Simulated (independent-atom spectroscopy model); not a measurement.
**X-ray reflectivity of V / WSe₂ / CeO₂ / Si**

Simulated: specular X-ray reflectivity by Parratt recursion with Névot-Croce roughness and Henke factors; no beam divergence or background; θ is the grazing angle of incidence, not 2θ. Photon energy 10000 eV; layers from the top.

```tsv
layer	density (g/cm³)	thickness (nm)	roughness of its top (nm)
V	5.41	2.3	0.15
WSe₂	8.66	48.6	0.42
CeO₂	6.74	12.8	0.84
Si	2.33	substrate	0.2
```

(θ (°), log₁₀ R): (0.060, -0.01), (0.070, -0.01), (0.080, -0.01), (0.090, -0.02), (0.100, -0.02), (0.110, -0.02), (0.120, -0.02), (0.130, -0.02), (0.140, -0.03), (0.150, -0.03), (0.160, -0.03), (0.170, -0.03), (0.180, -0.04), (0.190, -0.04), (0.200, -0.04), (0.210, -0.05), (0.220, -0.05), (0.230, -0.06), (0.240, -0.06), (0.250, -0.07), (0.260, -0.08), (0.270, -0.10), (0.280, -0.12), (0.290, -0.17), (0.300, -0.31), (0.310, -0.53), (0.320, -0.72), (0.330, -0.87), (0.340, -1.07), (0.350, -1.01), (0.360, -1.17), (0.370, -1.56), (0.380, -1.32), (0.390, -1.25), (0.400, -1.60), (0.410, -2.03), (0.420, -1.60), (0.430, -1.50), (0.440, -1.80), (0.450, -2.35), (0.460, -1.99), (0.470, -1.79), (0.480, -1.96), (0.490, -2.42), (0.500, -2.38), (0.510, -2.10), (0.520, -2.15), (0.530, -2.53), (0.540, -2.76), (0.550, -2.36), (0.560, -2.24), (0.570, -2.46), (0.580, -3.16), (0.590, -2.93), (0.600, -2.44), (0.610, -2.37), (0.620, -2.65), (0.630, -3.60), (0.640, -3.17), (0.650, -2.61)

The reflectivity stays below one half from 0.3° on. Away from its ends the grid shows 8 minima deeper than 0.02 in log₁₀ R, and log₁₀ R is -2.6 at 0.65°.
